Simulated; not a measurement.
**Question.** Monolayer Ti2F2N (M2XT2 MXene (hcp sites)-type, P-3m1 in the vacuum cell, 5 atoms) is relaxed with DFT-PBE with PAW potentials. What in-plane lattice and thickness result?

**Answer.** a = 2.905 Å; 5.13 Å between the outermost nuclei.

Electronic character: metallic. Work function: 4.99 eV. Magnetic order: ferromagnetic. Net moment: 0.07 μB per atom.

The layer was typed in or built on a layer type; whether it exists free-standing was not checked. The PBE relaxation kept the symmetry of its start; whether a distortion lowers the energy is not shown. The final state is ferromagnetic, the only order run, not a proven ground state. No Hubbard U is applied. The compound may be a true metal, but semilocal functionals without U, or a wrong spin order, can also close a gap.

Potentials: the later of the program's two PAW sets.
